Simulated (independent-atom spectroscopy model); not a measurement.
Calculated thin-foil intensities (RBEB ionisation, xraylib yields and rates) for an ideal detector. Only a fixed set of main lines is modelled (Kα, Kβ; from Sc Lℓ, Lη, Lα, Lβ1-4,6,15, Lγ1-3; from Gd Mα and Mβ, which are rough), and Siegbahn partners within 80 eV are merged at their weighted mean. Lines under 0.5 % are left out. Conditions: 200 keV beam, spectrum up to 40 keV.

Question: Every element of the compound shows at least one peak. Which elements are present, and in what ratio?

```
energy (keV)  relative intensity
       0.395                 4.9
       0.401                 1.7
       0.452                11.9
       0.458                 4.4
       0.529                 1.6
       0.957                 5.2
       0.984                 2.2
       1.098               100.0
       1.125                45.5
       1.193                 5.6
       1.792                 1.1
       2.042                27.5
       2.124                11.4
       2.196                 1.8
       4.509                53.9
       4.932                 7.0
       9.243                92.1
      10.263                12.9
      15.691                 4.9
      15.775                 9.3
      17.662                 2.3
```

In this model the signal per atom, relative to the largest, is 0.978 for the peak at 4.509, 0.908 for the peak at 1.098, 1.00 for the peak at 2.042.

Answer: ZrTi₂Ga₄. Assignments: 0.395 Ti Lℓ, 0.401 Ti Lη, 0.452 Ti Lα1,2, 0.458 Ti Lβ1, 0.529 Ti Lβ3,4, 0.957 Ga Lℓ, 0.984 Ga Lη, 1.098 Ga Lα1,2, 1.125 Ga Lβ1, 1.193 Ga Lβ3,4, 1.792 Zr Lℓ, 2.042 Zr Lα1,2, 2.124 Zr Lβ1, 2.196 Zr Lβ3,4, 4.509 Ti Kα1,2, 4.932 Ti Kβ1,3, 9.243 Ga Kα1,2, 10.263 Ga Kβ1,3, 15.691 Zr Kα2, 15.775 Zr Kα1, 17.662 Zr Kβ1,3. Intensity over signal per atom gives Ti 53.9/0.978 ≈ 55, Ga 100.0/0.908 ≈ 110, Zr 27.5/1.00 ≈ 28, in the ratio 2 : 4 : 1.
